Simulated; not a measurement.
Input:

Input:
```yaml
crystal:
  lattice:
    - [5.1656899933, 0.0, 0.0]
    - [-2.5828449966, 4.4736187622, 0.0]
    - [0.0, 0.0, 13.8880031594]
  atoms:
    - { symbol: Li, position: [0.6666666667, 0.3333333333, 0.556567049] }
    - { symbol: Li, position: [0.3333333333, 0.6666666667, 0.3880958852] }
    - { symbol: Li, position: [0.3333333333, 0.6666666667, 0.882259148] }
    - { symbol: Li, position: [0.0, 0.0, 0.7218274551] }
    - { symbol: Mg, position: [0.0, 0.0, 0.2124076415] }
    - { symbol: Nb, position: [0.3333333333, 0.6666666667, 0.1641927126] }
    - { symbol: Nb, position: [0.6666666667, 0.3333333333, 0.3380836537] }
    - { symbol: Nb, position: [0.0, 0.0, 0.5036269411] }
    - { symbol: Nb, position: [0.3333333333, 0.6666666667, 0.6687809298] }
    - { symbol: Nb, position: [0.6666666667, 0.3333333333, 0.8361715464] }
    - { symbol: Nb, position: [0.0, 0.0, 0.9939221596] }
    - { symbol: O, position: [0.0588258694, 0.7440149326, 0.1063012046] }
    - { symbol: O, position: [0.6851890632, 0.9411741306, 0.1063012046] }
    - { symbol: O, position: [0.0072104016, 0.3678265065, 0.2727817766] }
    - { symbol: O, position: [0.2559850674, 0.3148109368, 0.1063012046] }
    - { symbol: O, position: [0.3606161049, 0.9927895984, 0.2727817766] }
    - { symbol: O, position: [0.6321734935, 0.6393838951, 0.2727817766] }
    - { symbol: O, position: [0.7049893743, 0.0477568342, 0.4369726625] }
    - { symbol: O, position: [0.3427674599, 0.2950106257, 0.4369726625] }
    - { symbol: O, position: [0.6760630109, 0.7140800249, 0.6024656276] }
    - { symbol: O, position: [0.9522431658, 0.6572325401, 0.4369726625] }
    - { symbol: O, position: [0.038017014, 0.3239369891, 0.6024656276] }
    - { symbol: O, position: [0.2859199751, 0.961982986, 0.6024656276] }
    - { symbol: O, position: [0.3743931548, 0.3819125525, 0.7677733606] }
    - { symbol: O, position: [0.0075193977, 0.6256068452, 0.7677733606] }
    - { symbol: O, position: [0.3340797182, 0.0346270098, 0.9305212275] }
    - { symbol: O, position: [0.6180874475, 0.9924806023, 0.7677733606] }
    - { symbol: O, position: [0.7005472916, 0.6659202818, 0.9305212275] }
    - { symbol: O, position: [0.9653729902, 0.2994527084, 0.9305212275] }
kpoints:
  mp_grid: { grid: [6, 6, 2] }
hamiltonian:
  xc: r2scan
  pseudopotentials: { kind: paw }
scf:
  occupations: { method: gaussian, width: 0.01 }
relax:
  f_tol: 0.01
  max_steps: 60
  cell: { stress_tol: 0.03 }
output: { eigenvalues: true }
```

Output (shortened):

```
Pseudopotential: Li, paw, valence charge 3
Pseudopotential: Mg, paw, valence charge 10
Pseudopotential: Nb, paw, valence charge 13
Pseudopotential: O, paw, valence charge 6
Functional definition: r2SCAN
Crystal: 29 atoms, lattice volume = 320.942 Å³
Basis set: ecut = 500 eV, 8127 PW (Γ), exchange–correlation on 160×160×432 points (64 copies of the dense FFT grid, shifted against one another)
Bands: 133, of which v1, the nominal top of the filled ones, is band 104 counted from 1 (103 counted from 0)
Symmetry: 3 space group operations
Space group: P3 (ITA 143), of the structure as read, at distance tolerance 6.8e-5 Å
k-points: 16 of 72 (time reversal used)
SCF 1 converged in 10 iterations: F = -40398.482732 eV  dr2 = 1.72e-8
relax step   1: F+E_penalty+E_count = -40398.48273248 eV  Δ(F+E_penalty+E_count) = +0.000e0 eV  max|allowed force component| = 1.377e-2 eV/Å  Δτ_max = 0.0000 Å  P = -0.024 GPa  Ω = 320.942 Å³  (10 SCF iters, dr2 threshold 1.00e-7 eV, accepted)
Crystal: 29 atoms, lattice volume = 320.909 Å³
SCF 2 converged in 6 iterations: F = -40398.482819 eV  dr2 = 3.79e-9
relax step   2: F+E_penalty+E_count = -40398.48281872 eV  Δ(F+E_penalty+E_count) = -8.624e-5 eV  max|allowed force component| = 1.360e-2 eV/Å  Δτ_max = 0.0017 Å  P = +0.005 GPa  Ω = 320.909 Å³  energy of the carried Pulay correction = +1.942e-5 eV  (6 SCF …
Crystal: 29 atoms, lattice volume = 320.890 Å³
SCF 3 converged in 6 iterations: F = -40398.482891 eV  dr2 = 8.15e-9
relax step   3: F+E_penalty+E_count = -40398.48289146 eV  Δ(F+E_penalty+E_count) = -7.274e-5 eV  max|allowed force component| = 1.561e-2 eV/Å  Δτ_max = 0.0034 Å  P = +0.015 GPa  Ω = 320.890 Å³  energy of the carried Pulay correction = +2.981e-5 eV  (6 SCF …
Crystal: 29 atoms, lattice volume = 320.893 Å³
SCF 4 converged in 7 iterations: F = -40398.482931 eV  dr2 = 2.03e-9
relax step   4: F+E_penalty+E_count = -40398.48293075 eV  Δ(F+E_penalty+E_count) = -3.929e-5 eV  max|allowed force component| = 6.222e-3 eV/Å  Δτ_max = 0.0045 Å  P = +0.003 GPa  Ω = 320.893 Å³  energy of the carried Pulay correction = +2.839e-5 eV  (7 SCF …
Crystal: 29 atoms, lattice volume = 320.893 Å³
SCF 5 converged in 4 iterations: F = -40398.482933 eV  dr2 = 3.59e-11
relax step   5: F+E_penalty+E_count = -40398.48293270 eV  Δ(F+E_penalty+E_count) = -1.953e-6 eV  max|allowed force component| = 6.221e-3 eV/Å  Δτ_max = 0.0000 Å  P = +0.003 GPa  Ω = 320.893 Å³  stress off target by 1.20e-2 GPa  SCF on the basis re-selected at …
SCF converged after 4 iterations
Stability not checked: this state was not tested for a lower state beside it, because too few of the mixer's solves of this state at the end of the SCF gave a …
Free energy (F): -40398.482933 eV
Harris-Foulkes:  -40398.482933 eV  (|F-HF|=2.18e-11)
Internal energy: -40398.482933 eV  (E = F + TS)
E sigma→0 (E₀):  -40398.482933 eV
Fermi energy:    8.844912 eV
--- Per-component energies (eV) ---
  E_band       = -1952.062098
  E_kinetic    = 5704.635020
  E_local      = -14533.174578  (includes V_loc(G=0)·N_el)
  E_nonlocal   = 1495.667609
  E_hartree    = 5001.117905
  E_xc         = -2417.755923
  E_vxc        = -3434.632153  (∫ρ·V_xc dr)
  E_paw        = -21793.107828  (= ΣΔE_a)
  E_vpaw       = -1405.477565  (= ΣTr[D̂ρ^β])
  E_aug_tail   = 0.018129  (compensation charges beyond the density's cutoff)
  E_vtau       = 218.665560  (kinetic-family band-sum trace: ∫τ·v_τ [+ j·A + Jᵃ·Aᵃ] dr)
  E_ewald      = -13854.127536
  E_core_change = -1.755729  (= ΣΔE_core)
  E_smearing   =  0.000000  (= −TS)
  E_closure    = 0.000000  (closes the sum)
  Σ components = -40398.482933   (vs F -40398.482933, Δ=0.00e0)
--- Forces (eV/Å), atoms counted from 1 ---
  atom   1  Li     0.00000000     0.00000000    -0.00000596
  atom   2  Li     0.00000000     0.00000000    -0.00018534
  atom   3  Li     0.00000000     0.00000000    -0.00021061
  atom   4  Li     0.00000000     0.00000000    -0.00034274
  atom   5  Mg     0.00000000     0.00000000     0.00151459
  atom   6  Nb     0.00000000     0.00000000     0.00333131
  atom   7  Nb     0.00000000     0.00000000     0.00599583
  atom   8  Nb     0.00000000     0.00000000    -0.00107221
  atom   9  Nb     0.00000000     0.00000000     0.00185418
  atom  10  Nb     0.00000000     0.00000000     0.00496635
  atom  11  Nb     0.00000000     0.00000000     0.00622323
  atom  12  O     -0.00154266     0.00062086    -0.00267913
  atom  13  O      0.00130901     0.00102555    -0.00267913
  atom  14  O      0.00260923    -0.00179816    -0.00185326
  atom  15  O      0.00023365    -0.00164641    -0.00267913
  atom  16  O     -0.00286187    -0.00136058    -0.00185326
  atom  17  O      0.00025263     0.00315874    -0.00185326
  atom  18  O     -0.00045805     0.00131798    -0.00031959
  atom  19  O      0.00137043    -0.00026231    -0.00031959
  atom  20  O      0.00054202     0.00053324    -0.00052341
  atom  21  O     -0.00091238    -0.00105568    -0.00031959
  atom  22  O      0.00019079    -0.00073602    -0.00052341
  atom  23  O     -0.00073280     0.00020278    -0.00052341
  atom  24  O     -0.00160765     0.00084478    -0.00075462
  atom  25  O      0.00153543     0.00096988    -0.00075462
  atom  26  O      0.00166003     0.00025542    -0.00120296
  atom  27  O      0.00007223    -0.00181466    -0.00075462
  atom  28  O     -0.00060882    -0.00156533    -0.00120296
  atom  29  O     -0.00105121     0.00130992    -0.00120296
  max |Σ_I F_I| component: 6.97e-5 eV/Å
--- Stress (GPa, compression-positive) ---
       -0.002031      -0.000002       0.000000
        0.000002      -0.002031       0.000000
        0.000000       0.000000       0.012047
  P = ⅓ Tr σ = 0.0027 GPa (0.027 kbar)
--- Band table (eV; the first three rows and the last of 16) ---
  k-point 0: bands = ["-68.1867", "-49.3452", "-49.1573", "-49.0322", "-48.9746", "-48.8273", "-48.8056", "-37.0664", "-36.9410", "-36.8573", "-36.5843", "-33.3095", "-33.3026", "-33.3026", "-24.8268", "-24.8268", "-24.7486", "-24.6360", "-24.6360", …
  k-point 1: bands = ["-68.1867", "-49.3452", "-49.1573", "-49.0322", "-48.9746", "-48.8273", "-48.8056", "-37.0664", "-36.9410", "-36.8573", "-36.5843", "-33.3095", "-33.3026", "-33.3026", "-24.8268", "-24.8268", "-24.7486", "-24.6361", "-24.6361", …
  k-point 2: bands = ["-68.1867", "-49.3451", "-49.1573", "-49.0322", "-48.9746", "-48.8271", "-48.8058", "-37.0664", "-36.9410", "-36.8573", "-36.5843", "-33.3095", "-33.3026", "-33.3026", "-24.8282", "-24.8278", "-24.7526", "-24.6368", "-24.6312", …
  k-point 15: bands = ["-68.1867", "-49.3450", "-49.1572", "-49.0321", "-48.9746", "-48.8266", "-48.8064", "-37.0665", "-36.9411", "-36.8574", "-36.5844", "-33.3096", "-33.3027", "-33.3024", "-24.8343", "-24.8293", "-24.7654", "-24.6313", "-24.6239", …
--- Relaxed structure (4 steps of the walk, 4 accepted, 1 SCFs on fresh bases) ---
  F+E_penalty+E_count = -40398.48293270 eV   max|allowed force component| = 6.221e-3 eV/Å   (the final SCF, on the basis selected at the relaxed cell)
  cell:  # Å, volume = 320.8929 Å³
    - [5.165973444712005, -2.8869048432625593e-11, 0.0]
    - [-2.5829867223310012, 4.473864238410836, 0.0]
    - [0.0, 0.0, 13.884337077164963]
  atoms:
    - { symbol: Li, position: [0.6666666666666666, 0.3333333333333333, 0.5572590726263222] }
    - { symbol: Li, position: [0.3333333333333334, 0.6666666666666667, 0.3880673756827466] }
    - { symbol: Li, position: [0.3333333333333334, 0.6666666666666667, 0.8824702003797826] }
    - { symbol: Li, position: [8.172291503992141e-18, 3.8969369236347955e-18, 0.7221268308883503] }
    - { symbol: Mg, position: [8.172291503992141e-18, 3.8969369236347955e-18, 0.21252252752814008] }
    - { symbol: Nb, position: [0.3333333333333334, 0.6666666666666667, 0.16418951393712217] }
    - { symbol: Nb, position: [0.6666666666666666, 0.3333333333333333, 0.33814006840688854] }
    - { symbol: Nb, position: [8.172291503992141e-18, 3.8969369236347955e-18, 0.5036134551278239] }
    - { symbol: Nb, position: [0.3333333333333334, 0.6666666666666667, 0.6687638037837907] }
    - { symbol: Nb, position: [0.6666666666666666, 0.3333333333333333, 0.8361478087002678] }
    - { symbol: Nb, position: [8.172291503992141e-18, 3.8969369236347955e-18, 0.9939118069612748] }
    - { symbol: O, position: [0.05896315417389314, 0.7441816044228445, 0.10625913504850691] }
    - { symbol: O, position: [0.6852184502489514, 0.9410368458261071, 0.10625913504850691] }
    - { symbol: O, position: [0.007279769323141172, 0.3681586761501651, 0.2727248161963458] }
    - { symbol: O, position: [0.2558183955771556, 0.3147815497510488, 0.10625913504850691] }
    - { symbol: O, position: [0.36087890682702395, 0.9927202306768589, 0.2727248161963458] }
    - { symbol: O, position: [0.631841323849835, 0.6391210931729762, 0.2727248161963458] }
    - { symbol: O, position: [0.7049798838959758, 0.04755503799354042, 0.43687310509813904] }
    - { symbol: O, position: [0.3425751540975648, 0.2950201161040244, 0.43687310509813904] }
    - { symbol: O, position: [0.6759888506195765, 0.7138991324354393, 0.6024203106574079] }
    - { symbol: O, position: [0.9524449620064597, 0.6574248459024354, 0.43687310509813904] }
    - { symbol: O, position: [0.03791028181586291, 0.32401114938042364, 0.6024203106574079] }
    - { symbol: O, position: [0.2861008675645608, 0.9620897181841372, 0.6024203106574079] }
    - { symbol: O, position: [0.37440818976665946, 0.38183188879609575, 0.7676911406843461] }
    - { symbol: O, position: [0.0074236990294362926, 0.6255918102333407, 0.7676911406843461] }
    - { symbol: O, position: [0.33403703163681964, 0.03464797069494304, 0.9304215710410859] }
    - { symbol: O, position: [0.6181681112039045, 0.9925763009705639, 0.7676911406843461] }
    - { symbol: O, position: [0.7006109390581234, 0.6659629683631806, 0.9304215710410859] }
    - { symbol: O, position: [0.9653520293050573, 0.2993890609418766, 0.9304215710410859] }
```

Cost: about 13 core-minutes (a rough figure) on shared cores.

The crystal is a hypothetical ordered model of Mg-doped LiNbO₃: in a hexagonal cell of the host, one Mg sits on a Li site and another Li site is empty, which balances the charge. Other placements of the Mg and the vacancy are not compared here. The cell was relaxed with r²SCAN under the symmetry of its start; whether a distortion lowers the energy is not shown. No spin polarisation was allowed. Scalar-relativistic: spin–orbit coupling is off unless named, which matters more the heavier the elements.

Potentials: the later of the program's two PAW sets.

The program is a plane-wave DFT code.
